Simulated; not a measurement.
Input file:

```yaml
crystal:
  lattice:
    - [4.186, 0.0, 0.0]
    - [-2.093, 3.6251823402, 0.0]
    - [0.0, 0.0, 2.661]
  atoms:
    - { symbol: Li, position: [0.3333333333, 0.6666666667, 0.5] }
    - { symbol: Li, position: [0.6666666667, 0.3333333333, 0.5] }
    - { symbol: Pt, position: [0.0, 0.0, 0.0] }
basis:
  ecutwfc: 420
kpoints:
  mp_grid: { grid: [6, 6, 6] }
hamiltonian:
  xc: pbesol
scf:
  occupations: { method: gaussian, width: 0.1 }
output:
  forces: true
  stress: true
  eigenvalues: true
```

Command:
```bash
dft run input.yaml --threads 1 --pin off --max-ram 2560MiB --backend cpu --events-out ev --progress --plain --runs-dir out
```

Theory: DFT PBEsol, scalar-relativistic, plane waves, PAW.

From the run's log, abridged:

```
Pseudopotentials: kind: paw
Pseudopotential: Li, paw, valence charge 3, recommended cutoff 420 eV (normal)
Pseudopotential: Pt, paw, valence charge 18, recommended cutoff 420 eV (normal)
Functional definition: PBEsol
Crystal: 3 atoms, lattice volume = 40.381 Å³
Basis set: ecut = 420 eV, 795 PW (Γ), exchange–correlation on 60×60×36 points (8 copies of the dense FFT grid, shifted against one another)
Bands: 16, of which v1, the nominal top of the filled ones, is band 12 counted from 1 (11 counted from 0)
Symmetry: 24 space group operations
Space group: P6/mmm (ITA 191), of the structure as read, at distance tolerance 3.4e-5 Å
k-points: 28 of 216
Initial density: superposition of atomic densities (neutral atoms: chi_scale 0, normalization atom), corrected by the library's trained network
Initial wavefunctions: pseudopotential atomic-orbital guess
Functional: x = pbesol(κ = 0.804, μ = 0.12345679), c = pbesol(β = 0.046)
SCF iter   1: F=—  HF=-12791.332638 eV  |F-HF|=—  |Δ(HF+E_count)|=         —  Δρ=3.24e-3  dr2=4.53e-3  ethr=1.77e-3  ⟨swp⟩=4.3  Hψ=1931  notcnv=0
SCF iter   2: F=—  HF=-12791.331155 eV  |F-HF|=—  |Δ(HF+E_count)|=   1.48e-3  Δρ=1.27e-3  dr2=4.60e-4  ethr=1.89e-5  ⟨swp⟩=2.3  Hψ=861  notcnv=0
SCF iter   3: F=—  HF=-12791.330854 eV  |F-HF|=—  |Δ(HF+E_count)|=   3.01e-4  Δρ=1.74e-4  dr2=7.47e-6  ethr=1.92e-6  ⟨swp⟩=2.0  Hψ=588  notcnv=0
SCF iter   4: F=—  HF=-12791.330859 eV  |F-HF|=—  |Δ(HF+E_count)|=   4.74e-6  Δρ=4.12e-5  dr2=2.65e-7  ethr=3.11e-8  ⟨swp⟩=2.6  Hψ=750  notcnv=0
SCF iter   5: F=-12791.330859 eV  HF=-12791.330859 eV  |F-HF|=3.51e-9  |Δ(HF+E_count)|=   1.61e-7  Δρ=4.55e-6  dr2=6.23e-9  ethr=1.10e-9  ⟨swp⟩=2.6  Hψ=696  notcnv=0
SCF iter   6: F=-12791.330859 eV  HF=-12791.330859 eV  |F-HF|=7.82e-11  |Δ(HF+E_count)|=  6.95e-10  Δρ=7.29e-7  dr2=6.82e-11  ethr=2.59e-11  ⟨swp⟩=2.1  Hψ=1441  notcnv=0
SCF 1 converged in 6 iterations: F = -12791.330859 eV  dr2 = 6.82e-11
SCF converged after 6 iterations
Free energy (F): -12791.330859 eV
Harris-Foulkes:  -12791.330859 eV  (|F-HF|=7.82e-11)
Internal energy: -12791.326277 eV  (E = F + TS)
E sigma→0 (E₀):  -12791.328568 eV
Entropy (-TS):   -0.004582 eV (-1.527 meV/atom)
Fermi energy:    10.101869 eV
--- Per-component energies (eV) ---
  E_band       = -479.876563
  E_kinetic    = 685.140541
  E_local      = -2670.646932  (includes V_loc(G=0)·N_el)
  E_nonlocal   = 137.265586
  E_hartree    = 1007.802421
  E_xc         = -282.249275
  E_vxc        = -330.806680  (∫ρ·V_xc dr)
  E_paw        = -9356.418133  (= ΣΔE_a)
  E_vpaw       = -316.434240  (= ΣTr[D̂ρ^β])
  E_aug_tail   = 0.000202  (compensation charges beyond the density's cutoff)
  E_ewald      = -2312.507667
  E_core_change = 0.286981  (= ΣΔE_core)
  E_smearing   = -0.004582  (= −TS)
--- Forces (eV/Å), atoms counted from 1 ---
  atom   1  Li     0.00000000     0.00000000     0.00000000
  atom   2  Li     0.00000000     0.00000000     0.00000000
  atom   3  Pt     0.00000000     0.00000000     0.00000000
--- Stress (GPa, compression-positive) ---
       -1.442373       0.000000       0.000000
        0.000000      -1.442373       0.000000
        0.000000       0.000000      -1.921368
  P = ⅓ Tr σ = -1.6020 GPa (-16.020 kbar)
--- Band table (eV; the first three rows and the last of 28) ---
  k-point 0: bands = ["-87.6776", "-41.8381", "-41.8381", "-41.7504", "-35.0746", "-34.9626", "3.3588", "5.6498", "6.7172", "6.7172", "9.4112", "9.4112", "13.8434", "13.8434", "16.4170", "16.4170"]
  k-point 1: bands = ["-87.6725", "-41.8492", "-41.8287", "-41.8287", "-35.0661", "-34.9560", "4.1410", "6.2403", "6.9756", "6.9756", "8.2844", "8.2844", "15.3794", "15.3794", "16.4778", "16.4778"]
  k-point 2: bands = ["-87.6623", "-42.0435", "-41.8098", "-41.8098", "-35.0491", "-34.9428", "5.4544", "6.8418", "6.8418", "7.5564", "7.5564", "8.3774", "14.9688", "16.5603", "16.5603", "17.7187"]
  k-point 27: bands = ["-87.6572", "-42.1385", "-41.8014", "-41.8014", "-34.9889", "-34.9889", "5.9309", "5.9309", "7.8006", "7.8006", "8.7386", "11.1608", "12.3156", "12.3156", "15.1226", "17.6785"]
```

Self-consistency was reached.

The run took 2.2 s on 1 thread of Intel(R) Xeon(R) Processor @ 2.50GHz (Skylake/Cascade Lake), with other jobs on the host, peak memory 0.32 GiB.

The k mesh is coarse. Spin–orbit coupling is left out, which can shift energies with elements as heavy as these.